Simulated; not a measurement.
Sb₂S₃:
Space group Pnma (No. 62); a = 11.528 Å, b = 3.839 Å, c = 11.248 Å, α = 90.00°, β = 90.00°, γ = 90.00°

```csv
atom,site,symmetry,x,y,z
Sb,4c,.m.,0.4697,0.2500,0.3265
Sb,4c,.m.,0.1465,0.2500,0.5345
S,4c,.m.,0.2963,0.2500,0.1900
S,4c,.m.,0.0493,0.7500,0.3782
S,4c,.m.,0.1240,0.2500,0.9388
```

Relaxed with r²SCAN+D4.

Q: Tabulate the valence density and the electron localisation function along the shortest Sb–S contact (2.46 Å), plane-wave PAW r²SCAN+D4.

A: 

| distance from Sb (Å) | density (e/Å³) | ELF |
|---|---|---|
| 0.25 | 16.17 | 0.00 |
| 0.37 | 10.44 | 0.01 |
| 0.49 | 5.80 | 0.05 |
| 0.62 | 2.92 | 0.14 |
| 0.74 | 1.49 | 0.23 |
| 0.86 | 0.88 | 0.28 |
| 0.98 | 0.66 | 0.33 |
| 1.11 | 0.58 | 0.47 |
| 1.23 | 0.58 | 0.65 |
| 1.35 | 0.64 | 0.78 |
| 1.48 | 0.76 | 0.83 |
| 1.60 | 0.92 | 0.85 |
| 1.72 | 1.08 | 0.83 |
| 1.85 | 1.16 | 0.75 |
| 1.97 | 1.07 | 0.55 |
| 2.09 | 0.80 | 0.24 |
| 2.22 | 0.41 | 0.04 |

The density is the valence pseudo-density with augmentation charge, so density and ELF within about 1 Å of a nucleus are not all-electron values.

The r²SCAN+D4 relaxation kept the symmetry of its start. Scalar-relativistic: spin–orbit coupling is off unless named, which matters more the heavier the elements.

Potentials: the later of the program's two PAW sets.
